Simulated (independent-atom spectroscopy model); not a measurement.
**X-ray reflectivity of ZrN / V / NiO / InP / Si**

Model calculation of the specular X-ray reflectivity by Parratt recursion with Névot-Croce roughness and Henke factors; no beam divergence or background; θ is the grazing angle of incidence, not 2θ. Photon energy 8047.8 eV; layers from the top.

| layer | density (g/cm³) | thickness (nm) | roughness of its top (nm) |
| --- | --- | --- | --- |
| ZrN | 6.16 | 1.59 | 0.53 |
| V | 5.51 | 4.45 | 0.19 |
| NiO | 6.23 | 5.42 | 0.99 |
| InP | 4.64 | 1.74 | 0.58 |
| Si | 2.33 | substrate | 0.35 |

(θ (°), log₁₀ R): (0.100, -0.02), (0.150, -0.03), (0.200, -0.04), (0.250, -0.09), (0.300, -0.19), (0.350, -0.41), (0.400, -0.90), (0.450, -1.93), (0.500, -2.23), (0.550, -1.75), (0.600, -1.73), (0.650, -1.92), (0.700, -2.30), (0.750, -2.82), (0.800, -2.99), (0.850, -2.80), (0.900, -2.73), (0.950, -2.84), (1.000, -3.09), (1.050, -3.45), (1.100, -3.68), (1.150, -3.59), (1.200, -3.50), (1.250, -3.54), (1.300, -3.70), (1.350, -3.94), (1.400, -4.11), (1.450, -4.10), (1.500, -4.06), (1.550, -4.11), (1.600, -4.30), (1.650, -4.62), (1.700, -4.93), (1.750, -4.84), (1.800, -4.65), (1.850, -4.61), (1.900, -4.72), (1.950, -5.03), (2.000, -5.65), (2.050, -6.18), (2.100, -5.51), (2.150, -5.24), (2.200, -5.20), (2.250, -5.36), (2.300, -5.75), (2.350, -6.60), (2.400, -6.74), (2.450, -6.05), (2.500, -5.86), (2.550, -5.90), (2.600, -6.13), (2.650, -6.58), (2.700, -6.83), (2.750, -6.52), (2.800, -6.34), (2.850, -6.36), (2.900, -6.59), (2.950, -7.12), (3.000, -7.53), (3.050, -6.95)

The reflectivity stays below one half from 0.35° on. Away from its ends the grid shows 9 minima deeper than 0.02 in log₁₀ R, and log₁₀ R is -6.9 at 3.05°.
